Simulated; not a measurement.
Mg2TeS as one 4-atom ordering (R-3m) on the rocksalt lattice, relaxed with r2SCAN: 5 runs, each a calculation of independent-particle optics. It is trigonal, R-3m (No. 166); a = 3.948 Å, c = 19.403 Å in the conventional setting, 21.83 Å³ an atom. S has 6 Mg at 2.70 Å; Te has 6 Mg at 2.90 Å; Mg has 3 S at 2.70 Å and 3 Te at 2.90 Å. The structure was generated, not taken from experiment, and needn't be the ground state; spin polarisation is off.

```xyz
4
Lattice="1.9741 1.1398 6.4677 -1.9741 1.1398 6.4677 0.0000 -2.2795 6.4677" Properties=species:S:1:pos:R:3 pbc="T T T"
S     1.9741    1.1398    6.4677
Te    0.0000    0.0000    9.7015
Mg    0.0000    0.0000    5.0186
Mg    0.0000    0.0000   14.3844
```

On meshes this coarse, single peaks can be features of the mesh. No local fields, no excitons; the zone sum runs over the cells of the mesh, and ε∞ includes the bands left out of the spectrum. Up to four peaks are listed, those above 15 % of the tallest and inside the complete range; the four can differ from row to row. Rows marked drawn have settings drawn at random (some not listed).

| functional | k mesh | broadening (eV) | scissors (eV) | range (eV) | settings | direct gap on the mesh before scissors (eV) | ε∞ xx | ε∞ yy | ε∞ zz | complete up to (eV) | tallest peaks of mean ε₂ (eV) |
| --- | --- | --- | --- | --- | --- | --- | --- | --- | --- | --- | --- |
| PBE | 6×6×6 | 0.1 | 0.00 | 0–12 | chosen | 1.05 | 8.15 | 8.15 | 7.81 | 12.0 | 4.80 5.60 6.05 |
| r2SCAN | 6×6×6 | 0.1 | 0.00 | 0–12 | chosen | 1.73 | 6.72 | 6.72 | 6.54 | 12.0 | 5.45 6.20 6.65 |
| PBE | 6×6×6 | 0.1 | 0.76 (to HSE06) | 0–12 | chosen | 1.05 | 7.17 | 7.17 | 6.93 | 12.0 | 5.55 6.35 6.80 |
| r2SCAN | 4×4×4 | 0.03 | 0.30 | 0–10 | drawn | 1.72 | 6.45 | 6.45 | 6.30 | 10.0 | 5.80 7.00 |
| r2SCAN | 4×4×4 | 0.4 | 0.00 | 2–6 | drawn | 1.72 | 6.75 | 6.75 | 6.58 | 6.0 | 5.50 |

The fundamental gap is indirect (0.39 eV with PBE on 6×6×6); the table holds the direct one.

No spin-orbit coupling is included; it can move band edges with weight on the heavy atoms by tenths of an eV.

Run times: 5 timed runs behind this (inputs of 4 atoms) took 25 to 40 s of wall time each (median 28 s), on 4 threads of Arm Neoverse V1. Launch command: `dft run input.yaml --threads 4 --pin off --max-ram 3686MiB --backend cpu --events-out ev --progress --plain --runs-dir out`. The hosts were shared, so the times are rough. The program was a development build.
